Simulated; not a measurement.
CaAlSiH in space group P3m1 (No. 156; Ca on 1a, Al on 1c, Si on 1b, H on 1c) at seven volumes, plane-wave PAW PBE, shape and atoms relaxed at each. One row is withheld.

| V (Å³/atom) | P (GPa) | gap on the k-mesh (eV) |
|---|---|---|
| 15.890 | 5.06 | 0.22 |
| 16.414 | 3.19 | 0.28 |
| 16.938 | ? | ? |
| 17.462 | -0.01 | 0.37 |
| 17.986 | -1.35 | 0.41 |
| 18.510 | -2.53 | 0.45 |
| 19.034 | -3.58 | 0.50 |

**Question.** Fit the shown pressures and predict the withheld one.

**Answer.** P = (3/2)B₀(x^(7/2) − x^(5/2))[1 + (3/4)(B′ − 4)(x − 1)] with x = (V₀/V)^(2/3). Least squares on the six rows gives V₀ = 17.459 Å³/atom, B₀ = 47.1 GPa, B′ = 2.88. At V = 16.938, x = 1.0204 and P = 1.49 GPa. The run itself gave 1.50 GPa.

**Question.** Do the same for the gap.

**Answer.** A parabola in y = ln(V/V₀) gives E_g = 0.37 + (1.5)y + (0)y² eV; at y = -0.0303 that is 0.32 eV. The run gave 0.33 eV.

The first step of the workflow began from a Materials Project structure, measured or hypothetical; the Crystallography Open Database copy checked does not list it. Its standing as an ambient phase is unchecked. The PBE relaxation kept the symmetry of its start; its stability against distortions is not shown here.

Potentials: the later of the program's two PAW sets.
